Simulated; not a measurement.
MoS2:
Space group Fm-3m (No. 225); a = b = c = 5.7968 Å, α = β = γ = 90.00°

| atom | site | symmetry | x | y | z |
|---|---|---|---|---|---|
| Mo | 4a | m-3m | 0.0000 | 0.0000 | 0.0000 |
| S | 8c | -43m | 0.2500 | 0.2500 | 0.2500 |
(The calculation used a cell of 3 atoms; values per cell refer to that cell.)

Relaxed with PBEsol.

**Question.** Decompose the optical modes at the zone centre into irreducible representations, and say which are infrared and Raman allowed.

**Answer.** Point group m-3m: Γ_opt = T1u + T2g. Infrared: T1u. Raman: T2g.

**Question.** Assign frequencies (DFPT, PBEsol (plane waves, PAW)).

**Answer.** T1u 137, T2g 275 cm⁻¹.

The cell is a constructed one: a structure type filled with these elements; neither database checked (COD, Materials Project) lists it. It is not the phase usual at ambient conditions (space group No. 160, 194). The cell was relaxed with PBEsol under the symmetry of its start; of distortions, only those at the zone centre were tested. No spin polarisation was allowed. As this level gives no gap, phonon frequencies hold no LO–TO term and depend on the k-mesh and smearing (Fermi–Dirac, 0.1 eV here).

Potentials: the earlier of the program's two PAW sets. The files were generated under PBE; for other functionals the program regenerates the frozen cores, and for LDA and PBEsol the local potential too.
